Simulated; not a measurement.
B5C2: a first pass over candidate cells

Computed with DFT PBE, scalar-relativistic, plane waves, PAW. Each cell gets a short relaxation within its symmetry: 420 eV, a coarse mesh through Γ, smearing of 0.2 eV, at most 16 steps to 0.08 eV/Å and 0.8 GPa. No spin polarisation. Energies are free energies per atom, good to about 0.1 eV/atom between metallic cells, end volumes are rough, and groups of ends are read at 0.1 Å.

The candidates are structure types from databases with the species swapped, cells proposed by chemical analogy and random cells on Wyckoff sites, with guessed sizes.

| # | made from | sites | V start (Å³/atom) |
| --- | --- | --- | --- |
| 1 | random sites (P-3m1) | B 3f, 1a, 1b; C 2d | 10.5 |
| 2 | random sites (P4/mmm) | B 1a, 4o; C 2f | 10.0 |
| 3 | random sites (R32) | B 3b, 9e, 3a; C 6c | 11.0 |
| 4 | random sites (F-43m) | B 16e, 4b; C 4d, 4c | 11.0 |
| 5 | random sites (P4/mmm) | B 4n, 1a; C 2f | 10.8 |
| 6 | Cu5Ge2 cell (R-3m) | B 6c, 6c, 3a; C 6c | 8.8 |
| 7 | random sites (P4mm) | B 4f, 1b; C 2c | 9.5 |
| 8 | Rb2Te5 cell (C2/m) | B 2a, 8j; C 4i | 10.0 |
| 9 | random sites (R-3m) | B 9d, 3b, 3a; C 6c | 10.6 |
| 10 | Ta2O5 cell (P2/m) | B 2n, 2m, 1c; C 2m | 11.3 |
| 11 | random sites (P6/mmm) | B 3f, 2e; C 1a, 1b | 10.8 |
| 12 | random sites (P6/mmm) | B 4h, 1a; C 2d | 9.9 |
| 13 | random sites (P-6m2) | B 2h, 2g, 1f; C 1a, 1c | 11.1 |
| 14 | random sites (Imm2) | B 4c, 4d, 2a; C 4d | 10.2 |
| 15 | random sites (C2) | B 4c, 4c, 2b; C 4c | 9.8 |
| 16 | Cu5Ge2 cell (R3m) | B 3a, 3a, 3a, 3a, 3a; C 3a, 3a | 8.6 |
| 17 | random sites (P4mm) | B 4e, 1a; C 2c | 9.9 |
| 18 | random sites (I4/mmm) | B 8h, 2b; C 4c | 10.4 |
| 19 | random sites (P-62m) | B 3f, 2e; C 1a, 1b | 11.3 |
| 20 | Ta2O5 cell (Pmmm) | B 2q, 1h, 1b, 1e; C 1d, 1a | 10.4 |
| 21 | random sites (P3m1) | B 3d, 1c, 1b; C 1a, 1c | 10.6 |
| 22 | random sites (R3m) | B 9b, 3a, 3a; C 3a, 3a | 9.3 |
| 23 | random sites (P4mm) | B 4f, 1b; C 1a, 1a | 10.7 |
| 24 | proposed by analogy (C2/m) | B 8j, 8j, 4i; C 4i, 4i | 7.8 |
| 25 | random sites (R-3m) | B 6c, 9d; C 6c | 10.7 |
| 26 | random sites (P31m) | B 3c, 2b; C 2b | 10.7 |
| 27 | random sites (Amm2) | B 4d, 4d, 2b; C 4c | 10.4 |
| 28 | Nb2O5 cell (C2/m) | B 4i, 2a, 4i; C 4i | 11.9 |
| 29 | random sites (F222) | B 4c, 8g, 8h; C 8j | 8.8 |
| 30 | random sites (Immm) | B 8k, 2c; C 4i | 10.5 |
| 31 | random sites (F-43m) | B 4b, 16e; C 4a, 4c | 10.8 |
| 32 | proposed by analogy (P4mm) | B 4f, 1b; C 1b, 1a | 8.7 |
| 33 | random sites (P3m1) | B 3d, 1a, 1c; C 1a, 1b | 11.2 |
| 34 | random sites (I4) | B 8c, 2a; C 4b | 10.2 |
| 35 | random sites (P6/mmm) | B 3f, 2c; C 2d | 10.4 |
| 36 | random sites (P4/mmm) | B 4m, 1c; C 2g | 9.0 |
| 37 | Li5Sn2 cell (R-3m) | B 3b, 6c, 6c; C 6c | 10.3 |
| 38 | Ga2Te5 cell (I4/m) | B 8h, 2a; C 4d | 10.0 |
| 39 | Al2Te5 cell (C2/m) | B 4i, 2c, 4i; C 4i | 10.8 |
| 40 | proposed by analogy (C2/m) | B 8j, 8j, 4i; C 4i, 4i | 7.8 |

Problem. What does the screen give?

Solution. The lowest end has space group C2/m (No. 12) and 6.9 Å³/atom; only candidate 24 reaches it. The lowest start before relaxing, candidate 24, is that one. 1 other end lies within 0.1 eV/atom of it, so the top isn't resolved yet.

```csv
#,E start (eV/atom),E end (eV/atom),end group,V end (Å³/atom),finished,same end as
24,0.21,0.00,C2/m,6.9,yes,-
40,0.22,0.02,C2/m,7.1,yes,-
39,1.96,0.44,C2/m,12.2,yes,-
38,1.90,0.45,I4/mmm,9.7,yes,-
15,2.40,0.52,C2,8.1,stopped early,-
14,2.01,0.58,Immm,6.6,yes,-
17,1.83,0.58,P4/mmm,9.4,stopped early,-
16,2.53,0.59,R3m,7.1,stopped early,-
28,2.39,0.59,C2/m,8.1,stopped early,-
6,2.56,0.60,R-3m,7.5,stopped early,-
29,2.22,0.69,F222,7.4,yes,-
22,2.33,0.69,R3m,9.0,stopped early,-
10,2.33,0.71,P2/m,6.8,stopped early,-
8,2.31,0.79,C2/m,8.3,yes,-
27,4.75,0.81,Amm2,8.5,stopped early,-
1,2.65,0.84,P6/mmm,10.2,stopped early,-
12,1.84,0.88,P6/mmm,9.2,stopped early,-
13,2.11,0.88,P6/mmm,9.5,stopped early,12
25,1.57,0.93,R-3m,8.5,yes,-
36,1.10,0.94,P4/mmm,9.0,yes,-
34,1.40,0.95,I4mm,8.3,yes,-
2,2.11,0.98,P4/mmm,7.3,yes,-
32,1.41,1.00,P4mm,9.5,yes,-
26,2.22,1.03,P31m,8.5,yes,-
23,1.91,1.06,P4/mmm,7.5,yes,-
21,2.38,1.10,P3m1,7.8,yes,-
30,2.13,1.13,Immm,9.0,stopped early,-
9,1.59,1.22,R-3m,7.3,yes,-
3,2.81,1.31,R-3m,6.7,stopped early,-
19,2.36,1.36,P-62m,10.6,yes,-
18,2.40,1.44,I4/mmm,7.1,yes,-
33,2.90,1.49,P3m1,7.7,stopped early,-
11,1.58,1.51,P6/mmm,10.0,yes,-
5,4.69,1.56,P4/mmm,15.5,yes,-
7,3.46,1.67,P4mm,12.9,yes,-
37,3.07,1.68,R-3m,8.0,yes,-
4,5.85,1.71,F-43m,7.9,yes,-
20,2.33,1.83,Pmmm,9.3,stopped early,-
35,3.94,2.02,P6/mmm,13.2,yes,-
31,2.61,2.27,F-43m,8.7,yes,-
```

Energies count from the lowest end; groups are read at 0.1 Å. Cells stopped early, at the step cap or the time limit, are upper bounds. Ends are matched loosely, so a merged end can be a slightly distorted copy, and ends listed apart can be strained forms of one structure.

No dispersion correction is applied, so the spacing and binding between layers, chains or molecules are poorly described (C2/m at 12.2 Å³/atom), and this can change margins and order among such cells. The runs shown took about 11 CPU minutes on Intel(R) Xeon(R) 6975P-C (Granite Rapids), a shared host. Some structure types and database cells were kept out of the candidates from the start, so a known form may be missing.
